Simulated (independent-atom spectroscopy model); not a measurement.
Computed as the mass-weighted sum of elemental attenuation coefficients from the Elam tables. Densities come from database cells, mostly DFT-relaxed, and some compounds are hypothetical. Photon energy 511 keV.

Task: Which material comes closest to a target of 8.2 for narrow-beam half-value layer (mm)?
A. Hf₃Nb₂Ga₃ (10.553 g/cm³)
B. DyAlAu (10.409 g/cm³)
C. CdAs (6.473 g/cm³)
D. RbGdS₂ (4.563 g/cm³)
E. Sr₂LiFe₂N₃ (4.63 g/cm³)
F. NdInRh (8.935 g/cm³)

Result: F. The values are DyAlAu 5.13; Hf₃Nb₂Ga₃ 5.98; NdInRh 8.00; CdAs 12.3; RbGdS₂ 15.5; Sr₂LiFe₂N₃ 17.9.
